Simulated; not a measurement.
A starting guess for GaAs:

```
CELL_PARAMETERS angstrom
      0.00000     2.83028     2.83028
      2.83028     0.00000     2.83028
      2.83028     2.83028     0.00000
ATOMIC_POSITIONS crystal
  As 0.75000 0.75000 0.75000
  Ga 0.00000 0.00000 0.00000
```

Problem. What pressure does the unnamed program at the PBE level (PAW) find here?

Solution. 3.0 GPa.

Problem. Cell and atoms are relaxed under the start's symmetry. What changes?

Solution. The volume grows by 4.4 % and the energy changes by -9 meV/atom; space group F-43m. Structure at the end of this first relaxation, on a coarse k-mesh:
```
CELL_PARAMETERS angstrom
      0.00000     2.87139     2.87139
      2.87139     0.00000     2.87139
      2.87139     2.87139     0.00000
ATOMIC_POSITIONS crystal
  As 0.75000 0.75000 0.75000
  Ga 0.00000 0.00000 0.00000
```

Symmetry was held in the PBE relaxation.

Potentials: the later of the program's two PAW sets.
